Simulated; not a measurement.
AlIr:
```
AlIr
1.0
    3.01567     0.00000     0.00000
    0.00000     3.01567     0.00000
    0.00000     0.00000     3.01567
Al Ir
1 1
Cartesian
  0.00000   0.00000   0.00000
  1.50783   1.50783   1.50783
```

Relaxed with PBE. Special points in fractions of this cell's reciprocal vectors: Γ (0.000, 0.000, 0.000); X (0.000, 0.500, 0.000); M (0.500, 0.500, 0.000); R (0.500, 0.500, 0.500).

List the band energies nearest the Fermi level at these points for the unnamed program at the PBE level (PAW).

In eV from the Fermi level; about four levels below and three above (degenerate sets whole), none deeper than 8.9 eV; points with the same levels are listed once.

```
k                          below                above
-  -----------------------------  -------------------
Γ  -5.71 -5.71 -1.80 -1.80 -1.80       4.14 4.14 4.14
X        -4.94 -3.67 -3.67 -1.53  0.19 5.84 8.94 8.94
M  -3.23 -3.23 -3.22 -3.22 -0.29       2.13 4.89 8.80
R  -6.64 -6.64 -6.64 -0.19 -0.19  0.87 1.97 1.97 1.97
```

Space group Pm-3m (CsCl type). The workflow started from a Materials Project entry (that database holds measured and hypothetical structures alike); the Crystallography Open Database copy checked does not list it. With Al and Ir taken as one species the cell has the higher symmetry Im-3m, so it may be an ordered model of a mixed-site phase. Its standing as an ambient phase is unchecked. The cell was relaxed with PBE under the symmetry of its start; whether a distortion lowers the energy is not shown. The run is not spin-polarised. Scalar-relativistic: spin–orbit coupling is off unless named, which matters more the heavier the elements.

Potentials: the later of the program's two PAW sets.
